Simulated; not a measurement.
W$_{2}$CO$_{2}$:
```xyz
5
Lattice="2.8798 0.0000 0.0000 -1.4399 2.4940 0.0000 0.0000 0.0000 37.0000" Properties=species:S:1:pos:R:3 pbc="T T F"
O      0.0000     0.0000    15.8735
W      1.4399     0.8313    17.1025
C      0.0000     0.0000    18.5000
W      0.0000     1.6627    19.8975
O      0.0000     0.0000    21.1265
```
The layer is periodic in x and y and isolated along z.

In-plane strain on the PBE-relaxed layer, atoms relaxed; PBE in a plane-wave PAW code. Strained cells keep their symmetry and size, so buckling under compression is not allowed; words on stability below refer to the unstrained layer.

| strain x / y (%) | ΔE (meV/atom) | tension xx (N/m) | tension yy (N/m) | thickness (Å) | work function (eV) |
|---|---|---|---|---|---|
| -4 / -4 | 92.7 | -28.24 | -28.24 | 5.37 | 6.96 |
| -2 / -2 | 22.1 | -12.87 | -12.87 | 5.31 | 6.95 |
| -1 / 0 | (withheld) | (withheld) | (withheld) | (withheld) | (withheld) |
| 0 / 0 | 0.0 | 0.01 | 0.01 | 5.25 | 6.94 |
| 1 / 0 | 1.8 | 3.98 | 1.64 | 5.24 | 6.94 |
| 2 / 2 | 19.9 | 10.61 | 10.61 | 5.20 | 6.90 |
| 4 / 4 | (withheld) | (withheld) | (withheld) | (withheld) | (withheld) |

Question: Fill in the missing entries.

Answer: 
- 4 / 4, ΔE (meV/atom): 75.4
- 4 / 4, tension xx (N/m): 18.94
- 4 / 4, tension yy (N/m): 18.94
- 4 / 4, thickness (Å): 5.14
- 4 / 4, work function (eV): 6.79
- -1 / 0, ΔE (meV/atom): 2.0
- -1 / 0, tension xx (N/m): -4.42
- -1 / 0, tension yy (N/m): -1.63
- -1 / 0, thickness (Å): 5.27
- -1 / 0, work function (eV): 6.96

Space group P-3m1 (M2XT2 MXene (hcp sites)-type). The layer was typed in or built on a layer type; whether it exists free-standing was not checked. The cell was relaxed with PBE under the symmetry of its start; whether a distortion lowers the energy is not shown. The run is not spin-polarised. No Hubbard U is applied. Spin–orbit coupling is left out wherever it is not named.

Potentials: the later of the program's two PAW sets.
